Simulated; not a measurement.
C in space group Ibam (No. 72; C on 8j, C on 4a) at seven volumes, DFT-r²SCAN with PAW potentials, shape and atoms relaxed at each. One row is withheld.

```
V (Å³/atom)  P (GPa)  gap on the k-mesh (eV)
-----------  -------  ----------------------
5.210              ?                       ?
5.381          26.83                    3.01
5.553          12.44                    3.09
5.725           0.00                    3.16
5.897         -10.74                    3.22
6.068         -20.01                    3.28
6.240         -27.98                    3.32
```

Q: Fit the shown pressures and predict the withheld one.

A: P = (3/2)B₀(x^(7/2) − x^(5/2))[1 + (3/4)(B′ − 4)(x − 1)] with x = (V₀/V)^(2/3). Least squares on the six rows gives V₀ = 5.725 Å³/atom, B₀ = 384 GPa, B′ = 3.88. At V = 5.210, x = 1.0649 and P = 43.46 GPa. The run itself gave 43.47 GPa.

Q: Do the same for the gap.

A: A parabola in y = ln(V/V₀) gives E_g = 3.16 + (2.2)y + (-4)y² eV; at y = -0.0943 that is 2.92 eV. The run gave 2.92 eV.

The start of the workflow was typed in or built on a structure type; neither database checked (COD, Materials Project) lists it. It is not the phase usual at ambient conditions (space group No. 194, 227). Symmetry was held in the r²SCAN relaxation; its stability against distortions is not shown here. The volume moved by 19 % from the start of the relaxation.

Potentials: the earlier of the program's two PAW sets. The files were generated under PBE; for other functionals the program regenerates the frozen cores, and for LDA and PBEsol the local potential too.
